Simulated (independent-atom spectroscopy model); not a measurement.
## X-ray reflectivity of Si / SiO₂

Simulated: specular X-ray reflectivity by Parratt recursion with Névot-Croce roughness and Henke factors; no beam divergence or background; θ is the grazing angle of incidence, not 2θ. Photon energy 8047.8 eV; layers from the top.

| layer | density (g/cm³) | thickness (nm) | roughness of its top (nm) |
| --- | --- | --- | --- |
| Si | 2.31 | 11.5 | 0.12 |
| SiO₂ | 2.2 | substrate | 0.51 |

(θ (°), log₁₀ R): (0.100, -0.01), (0.150, -0.02), (0.200, -0.04), (0.250, -0.85), (0.300, -1.36), (0.350, -1.76), (0.400, -2.10), (0.450, -2.37), (0.500, -2.55), (0.550, -2.70), (0.600, -2.83), (0.650, -2.98), (0.700, -3.14), (0.750, -3.31), (0.800, -3.44), (0.850, -3.54), (0.900, -3.62), (0.950, -3.69), (1.000, -3.77), (1.050, -3.87), (1.100, -3.99), (1.150, -4.09), (1.200, -4.17), (1.250, -4.22), (1.300, -4.27), (1.350, -4.32), (1.400, -4.39), (1.450, -4.47), (1.500, -4.55), (1.550, -4.63), (1.600, -4.68), (1.650, -4.72), (1.700, -4.75), (1.750, -4.80), (1.800, -4.86), (1.850, -4.92), (1.900, -4.99), (1.950, -5.04), (2.000, -5.08), (2.050, -5.11)

The reflectivity stays below one half from 0.25° on. Away from its ends the grid shows no minima deeper than 0.02 in log₁₀ R, and log₁₀ R is -5.1 at 2.05°.
